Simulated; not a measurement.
Th2PtC2 (space group I4/mmm, from a cell of U2PtC2)

The computed numbers are results of PBE, scalar-relativistic (no spin polarisation) in a plane-wave PAW code at 420 eV, Γ-centred 10×10×10 mesh, 0.05 eV Gaussian smearing; PAW files: the program's generated set soft_2.

```yaml
crystal:
  lattice:
    - [-1.88488, 1.88488, 6.45689]
    - [1.88488, -1.88488, 6.45689]
    - [1.88488, 1.88488, -6.45689]
  atoms:
    - { symbol: C, position: [0.83638, 0.83638, 0.00000] }
    - { symbol: C, position: [0.16362, 0.16362, 0.00000] }
    - { symbol: Pt, position: [0.00000, 0.00000, 0.00000] }
    - { symbol: Th, position: [0.64986, 0.64986, 0.00000] }
    - { symbol: Th, position: [0.35014, 0.35014, 0.00000] }
```

The cell came from substitution into a structure type; whether the compound takes it is for experiment to say.

The cell has space group I4/mmm (read at 0.01 Å). In it the stress is 0.00, 0.00, -0.03, 0.00, 0.00, 0.00 GPa and the largest force component 0.004 eV/Å. Each change below starts from this cell, without further relaxation. Stress is in GPa, positive in compression, in the order xx, yy, zz, yz, xz, xy; energies are counted from the cell above and are free energies with the smearing's entropy, which match forces and stress in a metal.

Problem. What happens when atom 5 (Th) is moved by 0.05 Å along z?

Solution. The energy changes by 16.2 meV per cell, and the force on it along the shift is -0.638 eV/Å (−F/u = 12.76 eV/Å²). Stress: -0.35, -0.35, -1.15, 0.00, 0.00, 0.00.
```
atom  Fx (eV/Å)     Fy      Fz
  C1      0.000  0.000   0.042
  C2      0.000  0.000   0.125
 Pt3      0.000  0.000   0.114
 Th4      0.000  0.000   0.357
 Th5      0.000  0.000  -0.638
```
In a harmonic crystal the energy would rise by −½F·u = ½ × 12.76 × 0.05² eV = 15.9 meV, which matches.

Problem. One atom was moved along a Cartesian axis, and these forces appeared. Which atom, and about how far?
```tsv
atom	Fx (eV/Å)	Fy	Fz
C1	0.112	0.000	0.000
C2	0.074	0.000	-0.001
Pt3	0.052	0.000	0.005
Th4	0.044	0.000	-0.008
Th5	-0.283	0.000	0.004
```

Solution. Atom 5 (Th) is moved by 0.05 Å along x; the energy changes by 7.0 meV per cell.

Problem. What stress follows from an engineering strain of 2 % in xy, atoms carried along?

Solution. 0.08, 0.08, 0.02, 0.00, 0.00, -1.41 GPa; the energy changes by 8.0 meV per cell.
The change of the stress over the strain gives a clamped-atom stiffness of about 70 GPa for this component.
In a harmonic crystal the energy would rise by V(½Cε² − σ₀ε), with σ₀ the stress of the unstrained cell, = 8.1 meV, which matches.

Problem. A single strain component, atoms carried along, gave the stress 2.36, 1.01, 0.93, 0.00, 0.00, 0.00. Which component, and about how large?

Solution. An engineering strain of -1 % in xx; the energy changes by 6.7 meV per cell.

Problem. All atoms and the cell are disturbed at random:
```xyz
5
Lattice="-1.8738 1.8527 6.4804 1.9117 -1.9427 6.5177 1.8810 1.9499 -6.5066" Properties=species:S:1:pos:R:3 pbc="T T T"
C     0.1053   -0.0059   11.1090
C    -0.2324    0.1166    1.9182
Pt   -0.0661   -0.0587   -0.0414
Th    0.0470   -0.0469    8.3666
Th    0.2220   -0.1851    4.6437
```
Give the energy change, the stress and the forces.

Solution. 1397.0 meV per cell; stress 0.51, 0.89, 13.49, 1.28, -3.75, -3.02 GPa.
```tsv
atom	Fx (eV/Å)	Fy	Fz
C1	0.812	-0.452	-4.978
C2	0.898	-0.560	2.667
Pt3	0.325	-0.403	2.573
Th4	-0.662	0.252	1.232
Th5	-1.374	1.163	-1.495
```

Problem. All atoms and the cell are disturbed at random:
```
CELL_PARAMETERS angstrom
-1.91114 1.81400 6.40766
1.92255 -1.92374 6.44303
1.91681 1.92941 -6.43970
ATOMIC_POSITIONS crystal
C 0.83182 0.80853 0.99553
C 0.13085 0.17788 0.96751
Pt 0.05106 0.98949 0.03226
Th 0.65929 0.67383 0.02534
Th 0.32699 0.35027 0.97937
```
Give the energy change, the stress and the forces.

Solution. 651.6 meV per cell; stress -1.74, 1.05, 6.71, 1.82, 0.65, -0.23 GPa.
```tsv
atom	Fx (eV/Å)	Fy	Fz
C1	0.198	0.104	3.319
C2	0.032	0.779	-1.247
Pt3	0.300	-1.063	-0.656
Th4	-0.464	-0.428	-2.519
Th5	-0.066	0.608	1.103
```

Scalar-relativistic only: spin–orbit splittings of the heavy atoms' levels are missing.

Timing: 7 timed runs behind this (PBE single point; inputs of 5 atoms) took 13 to 75 s of wall time each (median 35 s), on 4 threads of Arm Neoverse N1. Launch command: `dft run input.yaml --threads 4 --pin off --max-ram 6144MiB --backend cpu --events-out ev --progress --plain --runs-dir out`. The hosts were shared with other jobs. The program was a development build.
